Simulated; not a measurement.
Pb₃F, settings compared

input.yaml:

```yaml
crystal:
  lattice:
    - [4.52945, 0.0, 0.0]
    - [0.0, 4.52945, 0.0]
    - [0.0, 0.0, 4.52945]
  atoms:
    - { symbol: Pb, position: [0.0, 0.5, 0.5] }
    - { symbol: Pb, position: [0.5, 0.0, 0.5] }
    - { symbol: Pb, position: [0.5, 0.5, 0.0] }
    - { symbol: F, position: [0.0, 0.0, 0.0] }
  symmetry: { tolerance: 0.0003 }
kpoints:
  mp_grid: { grid: [4, 4, 4], shift: [0, 0, 0] }
magnetization:
  spin_polarized: false
scf:
  occupations: { method: fermi_dirac, width: 0.0171 }
hamiltonian:
  pseudopotentials: { kind: paw }
  xc: r2scan
basis:
  ecutwfc: 500
output:
  forces: true
  stress: true
  eigenvalues: true
  write_density: true
  write_potential: true
  elf: true
  volumetric_format: npy
relax:
  max_steps: 40
  cell: {}
```

Run with:

```bash
dft run input.yaml --threads 1 --pin off --max-ram 2560MiB --backend cpu --events-out ev --progress --plain --runs-dir out
```

Origin of the cell: a known structure type with other elements, at an estimated volume, so it need not be a known compound.

Output of this run (shortened):

```
Pseudopotentials: kind: paw
Pseudopotential: Pb, paw, valence charge 14, recommended cutoff 500 eV (meta_gga), Pb.paw
Pseudopotential: F, paw, valence charge 7, recommended cutoff 500 eV (meta_gga), F.paw
Functional definition: r2SCAN
  exchange = r2scan_x(k0 = k0, k1 = k1, a1 = a1)
  correlation = r2scan_c
Crystal: 4 atoms, lattice volume = 92.926 Å³
Basis set: ecut = 500 eV, 2373 PW (Γ), exchange–correlation on 144×144×144 points (64 copies of the dense FFT grid, shifted against one another)
Bands: 30, of which v1, the nominal top of the filled ones, is band 25 counted from 1 (24 counted from 0)
Symmetry: 48 space group operations
Space group: Pm-3m (ITA 221), of the structure as read, at distance tolerance 1.4e-3 Å
[… 7 lines left out …]
Initial density: superposition of atomic densities (neutral atoms: chi_scale 0, normalization atom), corrected by the library's trained network
Functional: x = r2scan, c = r2scan; τ floored in thin density (d = 2e-4 eV/Å³)
SCF iter   1: F=—  HF=-36571.451634 eV  Δρ=1.25e-2  dr2=1.52e-1  dr2_τ=3.76e-2
SCF iter   2: F=—  HF=-36571.456345 eV  Δρ=6.37e-3  dr2=1.41e-2  dr2_τ=4.02e-3  defer=8
SCF iter   3: F=—  HF=-36571.455333 eV  Δρ=2.10e-3  dr2=4.45e-3  dr2_τ=2.32e-4  defer=8
SCF iter   4: F=—  HF=-36571.454923 eV  Δρ=1.10e-3  dr2=6.86e-4  dr2_τ=5.60e-5  defer=8
SCF iter   5: F=—  HF=-36571.454920 eV  Δρ=3.10e-4  dr2=5.42e-5  dr2_τ=4.20e-6  defer=8
SCF iter   6: F=—  HF=-36571.454947 eV  Δρ=4.90e-5  dr2=2.90e-6  dr2_τ=4.89e-8  defer=8
SCF iter   7: F=-36571.454948 eV  HF=-36571.454948 eV  Δρ=6.39e-6  dr2=4.15e-8  dr2_τ=1.36e-9
relax step   1: F+E_penalty+E_count = -36571.454948 eV  Δ(F+E_penalty+E_count) = +0.000e0 eV  max|allowed force component| = 0.0 eV/Å  Δτ_max = 0.0000 Å  P = +5.257 GPa  Ω = 92.926 Å³  (7 SCF […]
relax step   2: F+E_penalty+E_count = -36571.543565 eV  Δ(F+E_penalty+E_count) = -8.862e-2 eV  max|allowed force component| = 0.0 eV/Å  Δτ_max = 0.0000 Å  P = -2.314 GPa  Ω = 107.190 Å³  ener […]
relax step   3: F+E_penalty+E_count = -36571.584846 eV  Δ(F+E_penalty+E_count) = -4.128e-2 eV  max|allowed force component| = 0.0 eV/Å  Δτ_max = 0.0000 Å  P = -0.319 GPa  Ω = 102.388 Å³  ener […]
relax step   4: F+E_penalty+E_count = -36571.585620 eV  Δ(F+E_penalty+E_count) = -7.739e-4 eV  max|allowed force component| = 0.0 eV/Å  Δτ_max = 0.0000 Å  P = +0.023 GPa  Ω = 101.658 Å³  ener […]
relax step   5: F+E_penalty+E_count = -36571.586580 eV  Δ(F+E_penalty+E_count) = -9.599e-4 eV  max|allowed force component| = 0.0 eV/Å  Δτ_max = 0.0000 Å  P = +0.017 GPa  Ω = 101.658 Å³  stress off target by 1.67e-2 GPa […]
SCF 5 converged in 6 iterations: F = -36571.586580 eV  dr2 = 3.44e-11
basis re-selected at this cell: Δ(F+E_penalty+E_count) = -9.599e-4 eV, ΔP = -0.006 GPa vs the last step (what re-selecting the basis moved, of the pressure what is left beyond the Pulay corre […]
SCF converged after 6 iterations
Free energy (F): -36571.586580 eV
Harris-Foulkes:  -36571.586580 eV  (|F-HF|=1.60e-10)
Internal energy: -36571.581317 eV  (E = F + TS)
E sigma→0 (E₀):  -36571.583948 eV
Entropy (-TS):   -0.005262 eV (-1.316 meV/atom)
Fermi energy:    9.220375 eV
--- Per-component energies (eV) ---
  E_band       = -183.932240
  E_kinetic    = 1072.046385
  E_local      = -3610.051324  (includes V_loc(G=0)·N_el)
  E_nonlocal   = 1124.127011
  E_hartree    = 1420.077438
  E_xc         = -702.754185
  E_vxc        = -550.438068  (∫ρ·V_xc dr)
  E_paw        = -31504.527375  (= ΣΔE_a)
  E_vpaw       = -1100.507666  (= ΣTr[D̂ρ^β])
  E_aug_tail   = 0.001116  (compensation charges beyond the density's cutoff)
  E_vtau       = 40.735610  (kinetic-family band-sum trace: ∫τ·v_τ [+ j·A + Jᵃ·Aᵃ] dr)
  E_ewald      = -4373.365499
  E_core_change = 2.865116  (= ΣΔE_core)
  E_smearing   = -0.005262  (= −TS)
  Σ components = -36571.586580   (vs F -36571.586580, Δ=0.00e0)
--- Forces (eV/Å), atoms counted from 1 ---
  atom   1  Pb     0.000000     0.000000    -0.000000
  atom   2  Pb    -0.000000     0.000000    -0.000000
  atom   3  Pb    -0.000000     0.000000    -0.000000
  atom   4  F     -0.000000     0.000000    -0.000000
  max |Σ_I F_I| component: 0.0 eV/Å
--- Stress (GPa, compression-positive) ---
        0.016697       0.000000       0.000000
        0.000000       0.016697       0.000000
        0.000000       0.000000       0.016697
  P = ⅓ Tr σ = 0.0167 GPa (0.167 kbar)
--- Relaxed structure (4 steps of the walk, 4 accepted, 1 SCFs on fresh bases) ---
  F+E_penalty+E_count = -36571.586580 eV   max|allowed force component| = 0.0 eV/Å   (the final SCF, on the basis selected at the relaxed cell)
  cell:  # Å, volume = 101.6585 Å³
    - [4.667108, 0.0, 0.0]
    - [0.0, 4.667108, 0.0]
    - [0.0, 0.0, 4.667108]
  atoms:
    - { symbol: Pb, position: [0.0, 0.5, 0.5] }
    - { symbol: Pb, position: [0.5, 0.0, 0.5] }
    - { symbol: Pb, position: [0.5, 0.5, 0.0] }
    - { symbol: F, position: [0.0, 0.0, 0.0] }
```

The same input was run again with these changes:

1. `basis.ecutwfc` 500 → "40.4 Ry"; `scf.mixing.preconditioner` default → none; `scf.occupations.method` fermi_dirac → gaussian; `scf.occupations.width` 0.0171 → 0.1
2. `kpoints.mp_grid.grid` [4, 4, 4] → [2, 2, 2]; `scf.convergence.dr2_threshold` default → 1.0e-09
3. `scf.algorithm` default → density_mixing; `scf.eigensolver.kind` default → davidson; `scf.occupations.method` fermi_dirac → methfessel_paxton; `scf.occupations.width` 0.0171 → 0.05
4. `magnetization` { spin_polarized: false } → { spin_polarized: true, spin_orbit: true }; `hamiltonian.pseudopotentials` { kind: paw } → { kind: nc }; `scf.max_iter` default → 75; typed moments: none

```json
{"run": "base", "end": "converged", "SCF iterations": "31", "volume (Å³/atom)": "25.41", "max force component (eV/Å)": "0.000", "moment (μB)": "–", "ΔE(σ→0) (meV/atom)": "0"}
{"run": "1", "end": "converged", "SCF iterations": "31", "volume (Å³/atom)": "25.42", "max force component (eV/Å)": "0.000", "moment (μB)": "–", "ΔE(σ→0) (meV/atom)": "-1.33"}
{"run": "2", "end": "converged", "SCF iterations": "39", "volume (Å³/atom)": "25.58", "max force component (eV/Å)": "0.000", "moment (μB)": "–", "ΔE(σ→0) (meV/atom)": "25.58"}
{"run": "3", "end": "converged", "SCF iterations": "35", "volume (Å³/atom)": "25.43", "max force component (eV/Å)": "0.000", "moment (μB)": "–", "ΔE(σ→0) (meV/atom)": "0.09"}
{"run": "4", "end": "input refused", "SCF iterations": "0", "volume (Å³/atom)": "–", "max force component (eV/Å)": "–", "moment (μB)": "–", "ΔE(σ→0) (meV/atom)": "–"}
```

Energies are compared only where functional, datasets, charge and starting cell are the same.

Not properties of the system: run 2 (too coarse or loose: `kpoints.mp_grid.grid` = [2, 2, 2]).

Caveats of the base run: no moments, though an odd count or open d shells may carry them; no spin-orbit coupling, though heavy elements are present; the k mesh is coarse if the cell is a metal; the relaxation held the start's symmetry, so the end may be a saddle point.

Time of the base run: 18 s on 1 thread of Intel(R) Xeon(R) 6975P-C (Granite Rapids), on a shared host, peak memory 0.62 GiB, from the program's own first density.
